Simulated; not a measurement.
The relaxed structure here is a generated cell of TiAl: the first start was made by a random draw of sites in a space group, and the end was not matched to a known phase here, so it may be hypothetical. Known forms of TiAl include space group No. 123.

One stationary structure of TiAl. Space group P6₃/mmc (No. 194). Computed with PBE (plane waves to 420 eV, PAW, scalar-relativistic).

Space group P6₃/mmc (No. 194); a = b = 4.6450 Å, c = 10.3092 Å, α = β = 90.00°, γ = 120.00°

```csv
atom,site,symmetry,x,y,z
Al,2d,-6m2,0.6667,0.3333,0.2500
Al,2a,-3m.,0.0000,0.0000,0.0000
Ti,2b,-6m2,0.0000,0.0000,0.2500
Ti,2c,-6m2,0.3333,0.6667,0.2500
```

```yaml
volume_per_atom: 24.08 Å³
density: 2.58 g/cm³
band_gap: zero (metallic)
Density of states at the Fermi level: about 2.2 states/eV/atom (0.05 eV Fermi–Dirac broadening, 12×12×5 k-mesh)
shortest_distances: Al–Ti 2.58 Å; Ti–Ti 2.68 Å
k-mesh: 12×12×5
```

No spin polarisation in the result. A magnetic state may lie lower.

The run could not lose the symmetry of its start, so the end can be a saddle point.

All atoms sit on sites fixed by symmetry, so only the cell could relax.
